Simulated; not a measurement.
A starting guess for Ag:

```yaml
crystal:
  lattice:
    - [5.15263, 0.00000, 0.00000]
    - [0.00000, 5.15263, 0.00000]
    - [0.00000, 0.00000, 5.15263]
  atoms:
    - { symbol: Ag, position: [0.00000, 0.00000, 0.00000] }
    - { symbol: Ag, position: [0.50000, 0.50000, 0.50000] }
    - { symbol: Ag, position: [0.25000, 0.00000, 0.50000] }
    - { symbol: Ag, position: [0.75000, 0.00000, 0.50000] }
    - { symbol: Ag, position: [0.50000, 0.25000, 0.00000] }
    - { symbol: Ag, position: [0.50000, 0.75000, 0.00000] }
    - { symbol: Ag, position: [0.00000, 0.50000, 0.25000] }
    - { symbol: Ag, position: [0.00000, 0.50000, 0.75000] }
```

Q: What pressure does the unnamed program at the PBE level (PAW) find here?

A: 7.9 GPa.

Q: Cell and atoms are relaxed under the start's symmetry. What changes?

A: The volume grows by 7.9 % and the energy changes by -30 meV/atom; space group Pm-3n. Structure at the end of this first relaxation, on a coarse k-mesh:
```yaml
crystal:
  lattice:
    - [5.28439, 0.00000, 0.00000]
    - [0.00000, 5.28439, 0.00000]
    - [0.00000, 0.00000, 5.28439]
  atoms:
    - { symbol: Ag, position: [0.00000, 0.00000, 0.00000] }
    - { symbol: Ag, position: [0.50000, 0.50000, 0.50000] }
    - { symbol: Ag, position: [0.25000, 0.00000, 0.50000] }
    - { symbol: Ag, position: [0.75000, 0.00000, 0.50000] }
    - { symbol: Ag, position: [0.50000, 0.25000, 0.00000] }
    - { symbol: Ag, position: [0.50000, 0.75000, 0.00000] }
    - { symbol: Ag, position: [0.00000, 0.50000, 0.25000] }
    - { symbol: Ag, position: [0.00000, 0.50000, 0.75000] }
```

The start of the workflow was typed in or built on a structure type; neither database checked (COD, Materials Project) lists it. It is not the phase usual at ambient conditions (space group No. 225). The cell was relaxed with PBE under the symmetry of its start; whether a distortion lowers the energy is not shown. The run is not spin-polarised.

Potentials: the earlier of the program's two PAW sets.
